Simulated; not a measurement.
# Calculated with an electronic-structure code: InHO2, settings compared

Launch command:

```bash
dft run input.yaml --threads 1 --pin off --max-ram 2560MiB --backend cpu --events-out ev --progress --plain --runs-dir out
```

The input file (plane waves):

```yaml
crystal:
  lattice:
    - [5.210455, 0.0, 0.0]
    - [0.0, 4.517048, 0.0]
    - [0.0, 0.0, 3.239199]
  atoms:
    - { symbol: H, position: [0.52, 0.213, 0.0] }
    - { symbol: H, position: [0.02, 0.787, 0.5] }
    - { symbol: O, position: [0.636, 0.018, 0.0] }
    - { symbol: O, position: [0.136, 0.982, 0.5] }
    - { symbol: O, position: [0.362, 0.478, 0.0] }
    - { symbol: O, position: [0.862, 0.522, 0.5] }
    - { symbol: In, position: [0.0, 0.26438, 0.0] }
    - { symbol: In, position: [0.5, 0.73562, 0.5] }
  symmetry: { tolerance: 0.0003 }
kpoints:
  mp_grid: { grid: [4, 4, 6], shift: [0, 0, 0] }
magnetization:
  spin_polarized: false
scf:
  occupations: { method: fermi_dirac }
hamiltonian:
  pseudopotentials: { kind: paw }
  xc: pbe
basis:
  ecutwfc: 420
output:
  forces: true
  stress: true
  eigenvalues: true
```

Origin of the cell: a database entry, scaled a little.

The smearing width isn't typed, so it takes its default of 0.1 eV.

Output of this run (shortened):

```
Pseudopotentials: kind: paw
Pseudopotential: H, paw, valence charge 1, recommended cutoff 420 eV (normal), H.paw
Pseudopotential: O, paw, valence charge 6, recommended cutoff 420 eV (normal), O.paw
Pseudopotential: In, paw, valence charge 13, recommended cutoff 420 eV (normal), In.paw
Functional definition: PBE
  exchange = pbe_x(kappa = kappa, mu = beta*pi^2/3)
  correlation = pbe_c(beta = beta)
Crystal: 8 atoms, lattice volume = 76.237 Å³
Basis set: ecut = 420 eV, 1513 PW (Γ), exchange–correlation on 72×64×48 points (8 copies of the dense FFT grid, shifted against one another)
Bands: 34, of which v1, the nominal top of the filled ones, is band 26 counted from 1 (25 counted from 0)
Symmetry: 4 space group operations
Space group: Pmn21 (ITA 31), of the structure as read, at distance tolerance 1.3e-3 Å
[… 7 lines left out …]
Initial density: superposition of atomic densities (neutral atoms: chi_scale 0, normalization atom), corrected by the library's trained network
Functional: x = pbe(κ = 0.804, μ = 0.219515), c = pbe(β = 0.066725)
SCF iter   1: F=—  HF=-13497.972416 eV  Δρ=1.19e-3  dr2=3.38e-4  defer=10
SCF iter   2: F=—  HF=-13497.973129 eV  Δρ=5.53e-4  dr2=6.51e-5  defer=16
SCF iter   3: F=—  HF=-13497.973371 eV  Δρ=2.53e-4  dr2=1.61e-5  defer=7
SCF iter   4: F=—  HF=-13497.973439 eV  Δρ=7.66e-5  dr2=2.68e-6  defer=7
SCF iter   5: F=—  HF=-13497.973441 eV  Δρ=1.96e-5  dr2=2.24e-7  defer=7
SCF iter   6: F=-13497.973441 eV  HF=-13497.973441 eV  Δρ=7.39e-6  dr2=3.21e-8
SCF 1 converged in 6 iterations: F = -13497.973441 eV  dr2 = 3.21e-8
SCF converged after 6 iterations
Free energy (F): -13497.973441 eV
Harris-Foulkes:  -13497.973441 eV  (|F-HF|=3.19e-8)
Internal energy: -13497.973439 eV  (E = F + TS)
E sigma→0 (E₀):  -13497.973440 eV
Entropy (-TS):   -0.000002 eV (-0.000 meV/atom)
Fermi energy:    9.402097 eV
--- Per-component energies (eV) ---
  E_band       = -17.270713
  E_kinetic    = 1226.625751
  E_local      = -3345.356289  (includes V_loc(G=0)·N_el)
  E_nonlocal   = 939.767642
  E_hartree    = 1265.548572
  E_xc         = -742.185939
  E_vxc        = -597.564214  (∫ρ·V_xc dr)
  E_paw        = -8957.606074  (= ΣΔE_a)
  E_vpaw       = -771.848749  (= ΣTr[D̂ρ^β])
  E_aug_tail   = 0.007687  (compensation charges beyond the density's cutoff)
  E_ewald      = -3884.774789
  E_smearing   = -0.000002  (= −TS)
  Σ components = -13497.973441   (vs F -13497.973441, Δ=0.00e0)
--- Forces (eV/Å), atoms counted from 1 ---
  atom   1  H     -0.023931    -0.203665     0.000000
  atom   2  H     -0.023931     0.203665     0.000000
  atom   3  O     -0.135313     0.608496     0.000000
  atom   4  O     -0.135313    -0.608496     0.000000
  atom   5  O      0.163404    -0.336780     0.000000
  atom   6  O      0.163404     0.336780     0.000000
  atom   7  In    -0.004134     0.121626     0.000000
  atom   8  In    -0.004134    -0.121626     0.000000
  max |Σ_I F_I| component: 5.12e-5 eV/Å
--- Stress (GPa, compression-positive) ---
       13.383335       0.000000       0.000000
        0.000000      11.380214       0.000000
        0.000000       0.000000      15.140667
  P = ⅓ Tr σ = 13.3014 GPa (133.014 kbar)
```

The same input was run again with these changes:

1. `hamiltonian.dispersion` default → d3bjatm
2. `basis.ecutwfc` 420 → "25.7 Ry"; `scf.n_extra_bands` default → 2; `scf.lower_state_search` default → "off"
3. `kpoints.mp_grid.grid` [4, 4, 6] → [6, 6, 9]; `scf.mixing.algorithm` default → broyden; `scf.mixing.beta` default → 0.3; `scf.mixing.ndim` default → 8; `scf.mixing.preconditioner` default → kerker_dos
4. `magnetization` { spin_polarized: false } → { spin_polarized: true, initial_magnetization: 40 }; `scf.max_iter` default → 80; typed moments: none

```csv
run,end,SCF iterations,P (GPa),max force component (eV/Å),gap on mesh (eV),moment (μB),ΔE(σ→0) (meV/atom)
base,converged,6,13.30,0.608,2.37,–,0
1,converged,6,10.75,0.609,2.37,–,–
2,converged,6,13.05,0.592,2.36,–,46.68
3,converged,6,13.30,0.608,2.37,–,-0.07
4,converged,18,13.30,0.608,2.37,0.00,0.00
```

Energies are compared only where functional, datasets, charge and starting cell are the same.


Run 2: the cutoff lies below the datasets' advice.
Run 4: a starting moment was lost.

The base run ran for 7.9 s on 1 thread of Arm Neoverse V1, on a shared host, peak memory 0.33 GiB, from the program's own first density.
